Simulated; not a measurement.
## Hg2SeF6: balancing the decomposition

Method: DFT PBE, scalar-relativistic, plane waves, PAW. All cells share a 420 eV cutoff and Γ-centred k meshes spaced at most about 0.3 Å⁻¹ (about 0.25 or finer for metals, 2π included). No spin polarisation.

The zero of energy is the elements' standard structures at the same level (F₂ as a molecule); no fitted shifts are applied. The references include crystalline Hg.

These are static total energies at zero pressure. Weakly bound directions are ill-defined at this level, which has no dispersion term (Hg2SeF6 Fm-3m, HgF I4/mmm, SeF4 P2_12_12_1). Spin–orbit coupling, which can matter for Hg, is left out. The reference form of Se is held partly by dispersion forces, which this level lacks.

A trial structure of Hg2SeF6 (reached from: Cs2PtF6 type (Fm-3m); relaxed: space group Fm-3m (No. 225), a = 8.474 Å) has a formation energy of -1.183 eV/atom. At its composition the lowest mixture among the elements and 6 reference phases computed alike (others may be missing) consists of these:

```json
{"phase": "HgF (I4/mmm)", "source": "COD", "ΔE_f (eV/atom)": "-1.206"}
{"phase": "SeF4 (P2_12_12_1)", "source": "Materials Project", "ΔE_f (eV/atom)": "-1.732"}
```

**Question.** Write the balanced decomposition and find its energy per atom, per formula unit and per mole of formula units.

**Answer.** Balancing Hg, Se and F gives Hg2SeF6 → 2 HgF + SeF4. The left side holds 9 atoms, and the products take 4/9 (HgF) and 5/9 (SeF4) of them. The mixture therefore lies at 4/9 × (-1.206) + 5/9 × (-1.732) = -1.498 eV/atom. The reaction energy is -1.498 − (-1.183) = -0.315 eV/atom. Times 9 atoms that is -2.835 eV per Hg2SeF6, and times 96.485 it is -274 kJ per mole of Hg2SeF6. Decomposition is downhill, so the trial structure is unstable against this mixture.
